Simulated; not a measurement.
Input file for the program:

Input:
```yaml
crystal:
  lattice:
    - [6.3648836613, 0.0, 0.0]
    - [0.0, 7.4840206671, 0.0]
    - [-2.0211205692, 0.0, 5.9384655061]
  atoms:
    - { symbol: Zr, position: [0.0, 0.8302827869, 0.75] }
    - { symbol: Zr, position: [0.0, 0.1697172131, 0.25] }
    - { symbol: Cl, position: [0.7446085185, 0.3662122855, 0.0191057338] }
    - { symbol: Cl, position: [0.2553914815, 0.6337877145, 0.9808942662] }
    - { symbol: Cl, position: [0.2553914815, 0.3662122855, 0.4808942662] }
    - { symbol: Cl, position: [0.7446085185, 0.6337877145, 0.5191057338] }
    - { symbol: Cl, position: [0.2268687251, 0.893864444, 0.4989133345] }
    - { symbol: Cl, position: [0.7731312749, 0.106135556, 0.5010866655] }
    - { symbol: Cl, position: [0.7731312749, 0.893864444, 0.0010866655] }
    - { symbol: Cl, position: [0.2268687251, 0.106135556, 0.9989133345] }
kpoints:
  mp_grid: { grid: [5, 4, 5] }
hamiltonian:
  xc: r2scan
  dispersion: d4
  pseudopotentials: { paw: { folder: ./paw }, kind: paw }
scf:
  occupations: { method: gaussian, width: 0.01 }
relax:
  f_tol: 0.002
  max_steps: 60
  cell: { stress_tol: 0.008 }
output: { eigenvalues: true }
```

Output (shortened):

```
Pseudopotential: Zr, paw, valence charge 12
Pseudopotential: Cl, paw, valence charge 7
Functional definition: r2SCAN
Crystal: 10 atoms, lattice volume = 282.878 Å³
Basis set: ecut = 500 eV, 7181 PW (Γ), exchange–correlation on 192×240×192 points (64 copies of the dense FFT grid, shifted against one another)
Bands: 50, of which v1, the nominal top of the filled ones, is band 40 counted from 1 (39 counted from 0)
Symmetry: 4 space group operations
Space group: P2/c (ITA 13), of the structure as read, at distance tolerance 6.6e-5 Å
k-points: 39 of 100
WARN: dispersion: an atom stands within reach of a switch of its C6 between two reference coordination numbers of its element …
SCF 1 converged in 9 iterations: F = -17080.061712 eV  dr2 = 8.59e-8
relax step   1: F+E_penalty+E_count = -17080.06171241 eV  Δ(F+E_penalty+E_count) = +0.000e0 eV  max|allowed force component| = 1.615e-2 eV/Å  Δτ_max = 0.0000 Å  P = -0.013 GPa  Ω = 282.878 Å³  (9 SCF iters, dr2 threshold 1.00e-7 eV, accepted)
Crystal: 10 atoms, lattice volume = 282.717 Å³
Basis set: ecut = 500 eV, 7173 PW (Γ), exchange–correlation on 192×240×192 points (64 copies of the dense FFT grid, shifted against one another)
WARN: dispersion: an atom stands within reach of a switch of its C6 between two reference coordination numbers of its element …
SCF 2 converged in 6 iterations: F = -17080.061688 eV  dr2 = 2.51e-9
relax step   2: F+E_penalty+E_count = -17080.06168776 eV  Δ(F+E_penalty+E_count) = +2.466e-5 eV  max|allowed force component| = 3.604e-2 eV/Å  Δτ_max = 0.0029 Å  P = +0.055 GPa  Ω = 282.717 Å³  energy of the carried Pulay correction = +1.818e-5 eV  (6 SCF …
Crystal: 10 atoms, lattice volume = 282.803 Å³
WARN: dispersion: an atom stands within reach of a switch of its C6 between two reference coordination numbers of its element …
SCF 3 converged in 9 iterations: F = -17080.061754 eV  dr2 = 5.88e-13
relax step   3: F+E_penalty+E_count = -17080.06175373 eV  Δ(F+E_penalty+E_count) = -4.132e-5 eV  max|allowed force component| = 4.282e-3 eV/Å  Δτ_max = 0.0014 Å  P =  0.000 GPa  Ω = 282.803 Å³  energy of the carried Pulay correction = +8.504e-6 eV  (9 SCF iters, accepted)
Crystal: 10 atoms, lattice volume = 282.678 Å³
WARN: dispersion: an atom stands within reach of a switch of its C6 between two reference coordination numbers of its element …
SCF 4 converged in 6 iterations: F = -17080.061775 eV  dr2 = 2.21e-10
relax step   4: F+E_penalty+E_count = -17080.06177537 eV  Δ(F+E_penalty+E_count) = -2.163e-5 eV  max|allowed force component| = 1.102e-3 eV/Å  Δτ_max = 0.0010 Å  P = +0.003 GPa  Ω = 282.678 Å³  energy of the carried Pulay correction = +2.256e-5 eV  (6 SCF …
Crystal: 10 atoms, lattice volume = 282.724 Å³
Basis set: ecut = 500 eV, 7177 PW (Γ), exchange–correlation on 192×240×192 points (64 copies of the dense FFT grid, shifted against one another)
WARN: dispersion: an atom stands within reach of a switch of its C6 between two reference coordination numbers of its element …
SCF 5 converged in 6 iterations: F = -17080.061772 eV  dr2 = 5.21e-11
relax step   5: F+E_penalty+E_count = -17080.06177169 eV  Δ(F+E_penalty+E_count) = +3.676e-6 eV  max|allowed force component| = 5.319e-3 eV/Å  Δτ_max = 0.0007 Å  P = -0.011 GPa  Ω = 282.724 Å³  energy of the carried Pulay correction = +1.741e-5 eV  (6 SCF …
Crystal: 10 atoms, lattice volume = 282.688 Å³
WARN: dispersion: an atom stands within reach of a switch of its C6 between two reference coordination numbers of its element …
SCF 6 converged in 5 iterations: F = -17080.061779 eV  dr2 = 1.28e-10
relax step   6: F+E_penalty+E_count = -17080.06177866 eV  Δ(F+E_penalty+E_count) = -6.971e-6 eV  max|allowed force component| = 2.713e-3 eV/Å  Δτ_max = 0.0003 Å  P = -0.003 GPa  Ω = 282.688 Å³  energy of the carried Pulay correction = +2.150e-5 eV  (5 SCF …
Crystal: 10 atoms, lattice volume = 282.677 Å³
WARN: dispersion: an atom stands within reach of a switch of its C6 between two reference coordination numbers of its element …
SCF 7 converged in 5 iterations: F = -17080.061781 eV  dr2 = 4.22e-10
relax step   7: F+E_penalty+E_count = -17080.06178133 eV  Δ(F+E_penalty+E_count) = -2.672e-6 eV  max|allowed force component| = 1.704e-4 eV/Å  Δτ_max = 0.0005 Å  P = +0.001 GPa  Ω = 282.677 Å³  energy of the carried Pulay correction = +2.272e-5 eV  (5 SCF …
Crystal: 10 atoms, lattice volume = 282.677 Å³
WARN: dispersion: an atom stands within reach of a switch of its C6 between two reference coordination numbers of its element …
SCF 8 converged in 10 iterations: F = -17080.061758 eV  dr2 = 2.40e-13
relax step   8: F+E_penalty+E_count = -17080.06175832 eV  Δ(F+E_penalty+E_count) = +2.301e-5 eV  max|allowed force component| = 1.737e-4 eV/Å  Δτ_max = 0.0000 Å  P = +0.001 GPa  Ω = 282.677 Å³  stress off target by 1.35e-3 GPa  SCF on the basis re-selected at …
dispersion: the relaxed geometry stands within reach of a switch of an atom's C6, across which e_disp changes (each atom's share, over what another start of …
SCF converged after 10 iterations
Free energy (F): -17080.061758 eV
Harris-Foulkes:  -17080.061758 eV  (|F-HF|=7.28e-12)
Internal energy: -17080.061758 eV  (E = F + TS)
E sigma→0 (E₀):  -17080.061758 eV
Fermi energy:    3.253166 eV
--- Per-component energies (eV) ---
  E_band       = -714.063939
  E_kinetic    = 1844.779964
  E_local      = -4675.867024  (includes V_loc(G=0)·N_el)
  E_nonlocal   = 393.110946
  E_hartree    = 1639.401744
  E_xc         = -1125.039610
  E_vxc        = -1423.571968  (∫ρ·V_xc dr)
  E_paw        = -11298.645461  (= ΣΔE_a)
  E_vpaw       = -208.565525  (= ΣTr[D̂ρ^β])
  E_aug_tail   = 0.000126  (compensation charges beyond the density's cutoff)
  E_vtau       = 77.246068  (kinetic-family band-sum trace: ∫τ·v_τ [+ j·A + Jᵃ·Aᵃ] dr)
  E_ewald      = -3855.597650
  E_disp       = -0.784057  (pairwise vdW)
  E_core_change = -1.420737  (= ΣΔE_core)
  E_smearing   =  0.000000  (= −TS)
  E_closure    =  0.000000  (closes the sum)
  Σ components = -17080.061758   (vs F -17080.061758, Δ=0.00e0)
--- Forces (eV/Å), atoms counted from 1 ---
  atom   1  Zr     0.00000000     0.00013215     0.00000000
  atom   2  Zr     0.00000000    -0.00013215     0.00000000
  atom   3  Cl     0.00010074     0.00017374     0.00005006
  atom   4  Cl    -0.00010074    -0.00017374    -0.00005006
  atom   5  Cl    -0.00010074     0.00017374    -0.00005006
  atom   6  Cl     0.00010074    -0.00017374     0.00005006
  atom   7  Cl     0.00014565    -0.00009178     0.00002137
  atom   8  Cl    -0.00014565     0.00009178    -0.00002137
  atom   9  Cl    -0.00014565    -0.00009178    -0.00002137
  atom  10  Cl     0.00014565     0.00009178     0.00002137
  max |Σ_I F_I| component: 0.0 eV/Å
--- Stress (GPa, compression-positive) ---
        0.000870       0.000000      -0.000560
        0.000000       0.000323       0.000000
       -0.000559       0.000000       0.000696
  P = ⅓ Tr σ = 0.0006 GPa (0.006 kbar)
--- Band table (eV; the first three rows and the last of 39) ---
  k-point 0: bands = ["-48.4653", "-48.4625", "-25.8011", "-25.7878", "-25.7853", "-25.7678", "-25.7591", "-25.7491", "-13.1704", "-12.6145", "-12.5130", "-12.4659", "-12.1661", "-12.0223", "-11.9866", "-11.9758", "-2.1458", "-1.9629", "-1.7632", "-1.5440", …
  k-point 1: bands = ["-48.4651", "-48.4627", "-25.8011", "-25.7911", "-25.7832", "-25.7705", "-25.7559", "-25.7485", "-13.1110", "-12.6238", "-12.5570", "-12.4864", "-12.1467", "-12.0224", "-11.9908", "-11.9856", "-1.9932", "-1.8761", "-1.7304", "-1.6189", …
  k-point 2: bands = ["-48.4643", "-48.4635", "-25.8001", "-25.7963", "-25.7796", "-25.7750", "-25.7511", "-25.7485", "-12.9532", "-12.7562", "-12.5627", "-12.5276", "-12.1059", "-12.0593", "-11.9889", "-11.9844", "-1.8995", "-1.8259", "-1.6173", "-1.4224", …
  k-point 38: bands = ["-48.4651", "-48.4627", "-25.8012", "-25.7909", "-25.7833", "-25.7707", "-25.7561", "-25.7485", "-13.0119", "-12.6230", "-12.5655", "-12.5565", "-12.1970", "-12.0166", "-12.0131", "-11.9588", "-1.9927", "-1.6702", "-1.5889", "-1.4926", …
--- Relaxed structure (7 steps of the walk, 6 accepted, 1 SCFs on fresh bases) ---
  F+E_penalty+E_count = -17080.06175832 eV   max|allowed force component| = 1.737e-4 eV/Å   (the final SCF, on the basis selected at the relaxed cell)
  cell:  # Å, volume = 282.6770 Å³
    - [6.365123549444101, 0.0, -0.006347841364252178]
    - [0.0, 7.477343040610625, 0.0]
    - [-2.0271193088272934, 0.0, 5.941337151603306]
  atoms:
    - { symbol: Zr, position: [-5.551115123125783e-17, 0.830337688887067, 0.7499999999999999] }
    - { symbol: Zr, position: [0.0, 0.1696623111129329, 0.24999999999999997] }
    - { symbol: Cl, position: [0.744337900116633, 0.3664105933530035, 0.018987189862557156] }
    - { symbol: Cl, position: [0.2556620998833667, 0.6335894066469964, 0.9810128101374428] }
    - { symbol: Cl, position: [0.2556620998833667, 0.3664105933530035, 0.48101281013744274] }
    - { symbol: Cl, position: [0.744337900116633, 0.6335894066469964, 0.5189871898625572] }
    - { symbol: Cl, position: [0.22690905162655828, 0.8938098548780847, 0.4994214642764941] }
    - { symbol: Cl, position: [0.7730909483734415, 0.10619014512191502, 0.500578535723506] }
    - { symbol: Cl, position: [0.7730909483734414, 0.8938098548780847, 0.0005785357235059277] }
    - { symbol: Cl, position: [0.22690905162655822, 0.10619014512191502, 0.999421464276494] }
```

Cost: around 7 core-minutes (rough) on shared cores.

The first step of the workflow began from a Materials Project structure, measured or hypothetical; the Crystallography Open Database files this formula in space group No. 13, but the cells were not matched. Its standing as an ambient phase is unchecked. The r²SCAN+D4 relaxation kept the symmetry of its start; its stability against distortions is not shown here. No spin polarisation was allowed. Scalar-relativistic: spin–orbit coupling is off unless named, which matters more the heavier the elements.

Potentials: the earlier of the program's two PAW sets. The files were generated under PBE; for other functionals the program regenerates the frozen cores, and for LDA and PBEsol the local potential too.

The program is a plane-wave DFT code.
